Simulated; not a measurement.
LiTaO₃:
```cif
data_Li6O18Ta6
_chemical_formula_sum 'Li6 Ta6 O18'
_space_group_name_H-M_alt 'R3c :H'
_space_group_IT_number 161
_space_group_name_Hall 'R 3 -2"c'
_cell_length_a 5.13677
_cell_length_b 5.13677
_cell_length_c 13.80057
_cell_angle_alpha 90.000
_cell_angle_beta 90.000
_cell_angle_gamma 120.000
loop_
_atom_site_label
_atom_site_type_symbol
_atom_site_symmetry_multiplicity
_atom_site_Wyckoff_symbol
_atom_site_fract_x
_atom_site_fract_y
_atom_site_fract_z
_atom_site_occupancy
Li1 Li 6 a 0.00000 0.00000 0.28272 1
Ta1 Ta 6 a 0.00000 0.00000 0.49972 1
O1 O 18 b 0.04711 0.34363 0.06858 1
```
(The calculation used a cell of 10 atoms; values per cell refer to that cell.)

Relaxed with r²SCAN.

Question: Decompose the optical modes at the zone centre into irreducible representations, and say which are infrared and Raman allowed.

Answer: Point group 3m: Γ_opt = 4A1 + 5A2 + 9E. Infrared: A1, E. Raman: A1, E.

Question: Assign frequencies (DFPT, r²SCAN (plane waves, PAW); without the LO–TO term).

Answer: E 144, A2 182, E 204, A1 213, E 256, A1 265, A2 294, E 315, A1 368, E 368, E 383, A2 389, A2 461, E 462, E 586, A1 596, E 668, A2 917 cm⁻¹.

The r²SCAN relaxation kept the symmetry of its start; of distortions, only those at the zone centre were tested. The run is not spin-polarised. Spin–orbit coupling is left out wherever it is not named.

Potentials: the later of the program's two PAW sets.
